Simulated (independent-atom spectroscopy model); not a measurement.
Ion backscattering of TiMo₃

Material: TiMo₃, density 8.903 g/cm³ (from a DFT-relaxed cell). Calculated for a thin film: kinematic factor at the mean atomic weight, Rutherford cross section in the laboratory frame with L'Ecuyer screening, area = atoms × cross section. Energy loss, isotope splitting and nuclear resonances are left out, resolution is ideal, and atoms about as light as the ion give no peak.

Conditions: 2.3 MeV ⁴He ions, scattering angle 160°.

```
energy (keV)  assignment  relative intensity  kinematic factor  cross section (b/sr)
        1662          Ti                 9.1            0.7224                 0.496
        1956          Mo               100.0            0.8505                  1.82
```
